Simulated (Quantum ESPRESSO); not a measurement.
```
BaSrBr2F2
1.0
    4.40049     0.00000     0.00000
    0.00000     4.40049     0.00000
    0.00000     0.00000     7.57879
Ba Sr Br F
1 1 2 2
Direct
  0.00000   0.50000   0.80755
  0.50000   0.00000   0.18345
  0.50000   0.00000   0.64009
  0.00000   0.50000   0.34712
  0.50000   0.50000   0.01090
  0.00000   0.00000   0.01090
```
The cell was made here from a computed Materials Project entry: one of 2 Sr replaced by Ba, cell and atoms relaxed (PBE without dispersion, pw.x of a modified build of Quantum ESPRESSO, symmetry kept). The parent is SrBrF in P4/nmm; whether this form has been observed was not checked. The swapped cell is a model, not a known phase. Stability against distortions was not tested.

A lattice sum over point charges, one formal value an element (Sr +2, Br -1, F -1, Ba +2), with no Sternheimer factor, costs far less than a self-consistent run. Taken along the main axis of each site's self-consistent tensor, it gives:

```
site            V along that axis, point charges (a.u.)
--------------  ---------------------------------------
Ba (atom 1)                                      -0.004
Sr (atom 2)                                       0.005
Br2 (atom 4)                                     -0.002
F (atoms 5, 6)                                    0.011
```

Task: How do the values of a PBE PAW density (pw.x of Quantum ESPRESSO, JTH datasets) with the all-electron reconstruction of Petrilli and co-workers compare?

Result: 
| site | Vzz, PAW (a.u.) | PAW over point charges |
|---|---|---|
| Ba | 0.067 | -18 |
| Sr | 0.335 | 65 |
| Br2 | -0.375 | – |
| F | 0.120 | 11 |
Along that axis the sign differs on Ba.  Cores are frozen. Against all-electron runs on small test molecules, this scheme's |Vzz| missed by −5 % on Br, −6 to +4 % (−29 % in KF) on F. Ba, Sr had no test against all-electron runs. Spin–orbit coupling is left out, a limit on Ba.
